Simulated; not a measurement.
CuCl:
```yaml
crystal:
  lattice:
    - [0.00000, 2.67873, 2.67873]
    - [2.67873, 0.00000, 2.67873]
    - [2.67873, 2.67873, 0.00000]
  atoms:
    - { symbol: Cu, position: [0.00000, 0.00000, 0.00000] }
    - { symbol: Cl, position: [0.75000, 0.75000, 0.75000] }
```

Relaxed with r²SCAN.

Give the optical modes at the zone centre with their infrared and Raman activity from DFPT, the unnamed program at the r²SCAN level (PAW).

Transverse frequencies, without the LO–TO term; a row sums one degenerate level.

| ω (cm⁻¹) | degeneracy | IR ((D/Å)²/amu) | Raman (Å⁴/amu) | activity | symmetry |
|---|---|---|---|---|---|
| 156 | 3 | 3.23 | 50 | IR+Raman | T2 |

How high does the top mode go among those that the LO–TO term moves?

194 cm⁻¹ for q along x.

Space group F-43m (zinc blende). The cell was relaxed with r²SCAN under the symmetry of its start; phonons on a q-mesh show no instability. The run is not spin-polarised.

Potentials: the later of the program's two PAW sets.
